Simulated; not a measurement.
# Migration of B in Al$_{2}$Cu

These are results of an electronic-structure code, DFT PBE, scalar-relativistic, plane waves, PAW, not measurements. (420 eV cutoff, 4×4×4 k-mesh, shifted by half a step, Gaussian smearing of 0.10 eV, no spin polarisation)

Host crystal, relaxed:

```cif
data_structure
_symmetry_space_group_name_H-M 'P 1'
_symmetry_Int_Tables_number 1
_cell_length_a 4.0890
_cell_length_b 4.0890
_cell_length_c 4.0890
_cell_angle_alpha 119.996
_cell_angle_beta 119.996
_cell_angle_gamma 90.006
_cell_volume 48.35
loop_
_atom_site_label
_atom_site_type_symbol
_atom_site_fract_x
_atom_site_fract_y
_atom_site_fract_z
_atom_site_occupancy
Al1 Al 0.75000 0.25000 0.50000 1
Al2 Al 0.25000 0.75000 0.50000 1
Cu1 Cu 0.50000 0.50000 0.00000 1
```

In a supercell of 12 host sites, B trades places with a neighbouring Al vacancy, moving 2.89 Å between the relaxed ends. Climbing-image nudged elastic band at fixed cell with images 0 (start) to 6 (end), the path measured over all atoms, converged to 0.05 eV/Å; the order of the saddle wasn't checked, and the small cell leaves errors of about a tenth of an eV.

Supercell rows in host cell vectors: -1 -1 0; -1 1 0; -1 -1 -2. B was set at (0.750, 0.250, 0.500) of the host cell.

At the relaxed start B has 4 Cu at 2.27 Å, 4 Al at 2.89 Å.

Problem. How high is the barrier, and where does the atom pass?

Solution. 0.21 eV at image 3, where B has 2 Cu at 1.95 Å.

Cost: 1 run of about 19 core-minutes, on Intel Xeon Processor @ 2.70GHz (shared hosts).